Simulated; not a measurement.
AlBiN2:
```cif
data_AlBiN2
_chemical_formula_sum 'Bi1 N2 Al1'
_space_group_name_H-M_alt 'P3m1'
_space_group_IT_number 156
_space_group_name_Hall 'P 3 -2"'
_cell_length_a 3.28012
_cell_length_b 3.28012
_cell_length_c 6.50447
_cell_angle_alpha 90.000
_cell_angle_beta 90.000
_cell_angle_gamma 120.000
loop_
_atom_site_label
_atom_site_type_symbol
_atom_site_symmetry_multiplicity
_atom_site_Wyckoff_symbol
_atom_site_fract_x
_atom_site_fract_y
_atom_site_fract_z
_atom_site_occupancy
Bi1 Bi 1 b 0.33333 0.66667 0.99404 1
N1 N 1 b 0.33333 0.66667 0.45520 1
Al1 Al 1 c 0.66667 0.33333 0.50827 1
N2 N 1 c 0.66667 0.33333 0.81249 1
```

Relaxed with PBEsol.

Q: Which orbitals make up the states near the Fermi level in plane-wave PAW PBEsol?

A: Within 0.5 eV of the Fermi level: N 2p 64 %, Bi 6p 22 %. Projections are on Löwdin-orthogonalised atomic valence shells; empty p or d shells of many metals are not among them.

Q: Tabulate the density of states.

A: States/eV per cell of 4 atoms, in 0.25 eV bins, energy from the Fermi level.

```csv
E (eV),total,N 2p,Bi 6p,Al 3p
-7.85,0.00,0.00,0.00,0.00
-7.60,0.00,0.00,0.00,0.00
-7.35,0.00,0.00,0.00,0.00
-7.10,0.00,0.00,0.00,0.00
-6.85,0.00,0.00,0.00,0.00
-6.60,0.14,0.08,0.04,0.00
-6.35,1.91,0.98,0.62,0.06
-6.10,1.86,0.98,0.61,0.06
-5.85,1.32,0.77,0.35,0.06
-5.60,1.42,0.87,0.31,0.08
-5.35,1.30,0.78,0.25,0.11
-5.10,1.51,0.89,0.24,0.14
-4.85,1.43,0.86,0.20,0.13
-4.60,1.43,0.89,0.17,0.15
-4.35,1.94,1.19,0.32,0.16
-4.10,2.71,1.71,0.46,0.24
-3.85,2.42,1.59,0.48,0.13
-3.60,2.13,1.43,0.41,0.12
-3.35,2.58,1.70,0.47,0.19
-3.10,3.46,2.28,0.65,0.29
-2.85,2.62,1.82,0.42,0.18
-2.60,2.27,1.69,0.24,0.19
-2.35,1.82,1.40,0.12,0.19
-2.10,1.90,1.51,0.08,0.24
-1.85,1.81,1.50,0.05,0.21
-1.60,1.24,1.07,0.02,0.11
-1.35,1.42,1.20,0.05,0.08
-1.10,2.15,1.61,0.16,0.11
-0.85,2.62,2.00,0.18,0.12
-0.60,1.49,1.18,0.08,0.05
-0.35,0.75,0.62,0.04,0.02
-0.10,0.38,0.28,0.05,0.01
0.15,0.41,0.22,0.12,0.01
0.40,1.35,0.69,0.47,0.02
0.65,1.87,0.91,0.68,0.03
0.90,1.02,0.44,0.40,0.02
1.15,0.73,0.28,0.32,0.01
1.40,0.61,0.20,0.28,0.01
1.65,0.65,0.18,0.31,0.02
1.90,0.86,0.24,0.42,0.03
2.15,1.11,0.33,0.52,0.04
2.40,0.52,0.14,0.26,0.03
2.65,0.44,0.10,0.23,0.03
2.90,0.56,0.12,0.29,0.04
3.15,1.46,0.28,0.67,0.16
3.40,2.18,0.46,0.99,0.20
3.65,1.42,0.33,0.63,0.11
3.90,0.43,0.09,0.22,0.02
4.15,1.15,0.19,0.65,0.08
4.40,2.25,0.38,1.20,0.16
4.65,1.62,0.30,0.96,0.11
```

The start of the workflow was typed in or built on a structure type; neither database checked (COD, Materials Project) lists it. Whether it is the stable phase at ambient conditions was not checked. The PBEsol relaxation kept the symmetry of its start; its stability against distortions is not shown here. The volume moved by 20 % from the start of the relaxation. Spin–orbit coupling is left out wherever it is not named.

Potentials: the earlier of the program's two PAW sets. The files were generated under PBE; for other functionals the program regenerates the frozen cores, and for LDA and PBEsol the local potential too.
